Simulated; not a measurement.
CmTlS₂ (NaFeO2-type structure)

Level of theory: DFT, PBEsol, scalar-relativistic, collinear spin; plane waves to 420 eV with PAW datasets, 10×10×10 k-mesh, Gaussian smearing of 0.05 eV; PAW files: the program's generated set soft_2.

```xyz
4
Lattice="2.0168 1.1644 7.3538 -2.0168 1.1644 7.3538 0.0000 -2.3288 7.3538" Properties=species:S:1:pos:R:3 pbc="T T T"
Tl    0.0000    0.0000   11.0307
Cm    0.0000    0.0000    0.0000
S     0.0000    0.0000    5.8562
S     0.0000    0.0000   16.2051
```

The structure was built from a prototype; whether the compound forms in it isn't claimed.

Magnetic state: ferromagnetic, site spin moments Cm 6.57 μB.

Problem. Which orbitals make up the states within about 0.6 eV of each band edge?

Solution. Valence edge: S 3p 69 %, Cm 5f 15 %, Tl 6s 13 %. Conduction edge: Cm 5f 91 %. Shares are among the projected shells; the gap is 0.50 eV.

Density of states (tetrahedra, averaged over 0.3 eV; states/eV per cell of 4 atoms; energy in eV from the Fermi level; projections on Löwdin-orthogonalised atomic orbitals, summed over sites):

```
    E  total  S 3p  Cm 5f up  Cm 5f down  Tl 6p  Cm 6d up  Tl 6s
-5.50    0.0   0.0       0.0         0.0    0.0       0.0    0.0
-5.20    0.3   0.2       0.0         0.0    0.0       0.0    0.0
-4.90    1.6   1.0       0.1         0.0    0.1       0.1    0.0
-4.60    2.8   1.7       0.1         0.0    0.2       0.1    0.1
-4.30    3.2   1.9       0.2         0.0    0.3       0.2    0.0
-4.00    4.2   2.5       0.6         0.0    0.5       0.2    0.0
-3.70    7.8   3.9       2.5         0.0    0.3       0.6    0.0
-3.40    6.5   3.5       1.8         0.0    0.1       0.2    0.1
-3.10   14.9   2.2      11.5         0.0    0.1       0.2    0.4
-2.80    8.0   3.2       3.6         0.1    0.1       0.3    0.2
-2.50    4.2   2.5       0.7         0.2    0.1       0.2    0.3
-2.20    3.1   1.5       0.6         0.1    0.1       0.2    0.4
-1.90    3.4   1.9       0.7         0.1    0.1       0.1    0.3
-1.60    1.8   1.0       0.4         0.0    0.0       0.1    0.1
-1.30    1.0   0.6       0.2         0.0    0.0       0.0    0.1
-1.00    0.3   0.2       0.0         0.0    0.0       0.0    0.0
-0.70    0.1   0.1       0.0         0.0    0.0       0.0    0.0
-0.40    0.0   0.0       0.0         0.0    0.0       0.0    0.0
-0.10    0.0   0.0       0.0         0.0    0.0       0.0    0.0
 0.20    0.5   0.0       0.0         0.4    0.1       0.0    0.0
 0.50    8.1   0.1       0.0         7.1    0.3       0.1    0.0
 0.80   11.1   0.2       0.0         9.9    0.1       0.4    0.0
 1.10    5.2   0.5       0.0         3.3    0.5       0.6    0.0
 1.40    3.2   0.4       0.0         0.5    0.9       0.8    0.0
 1.70    3.1   0.4       0.0         0.3    1.0       0.7    0.0
 2.00    2.6   0.3       0.0         0.2    0.7       0.5    0.0
 2.30    2.2   0.2       0.0         0.2    0.6       0.3    0.0
 2.60    3.2   0.3       0.0         0.1    1.1       0.8    0.0
 2.90    3.5   0.3       0.0         0.1    1.5       0.7    0.0
 3.20    4.2   0.4       0.0         0.1    1.9       0.5    0.0
 3.50    4.3   0.5       0.0         0.1    1.8       0.8    0.0
 3.80    3.2   0.3       0.0         0.0    1.3       0.9    0.0
 4.10    4.0   0.3       0.0         0.0    1.2       1.5    0.0
 4.40    1.5   0.2       0.0         0.0    0.5       0.1    0.0
 4.70    1.4   0.1       0.0         0.0    0.3       0.0    0.0
 5.00    1.6   0.2       0.0         0.0    0.1       0.1    0.0
```

Without a U the empty f levels lie too low, so this edge is partly the functional's doing; with a U it could pass to the Cm d band and the gap widen.

Semilocal functionals without a U place occupied f levels too high and empty ones too low, so gaps that touch them come out too small. No spin–orbit coupling, a notable omission for heavy elements. The run wasn't fully tested for a lower electronic state. Site moments are of spin, integrated over atomic spheres. No antiparallel order was tried.

Run time: a run of the calculation behind this (4 atoms in its input, 2 SCF iterations) took 36 s (wall time) on 4 threads of Intel Xeon Platinum 8488C (Sapphire Rapids), with a peak memory of 1.8 GiB. Command: `dft run input.yaml --threads 4 --pin off --max-ram 4096MiB --backend cpu --events-out ev --progress --plain --runs-dir out`. The host was shared, so the time is rough. The program was a development build.
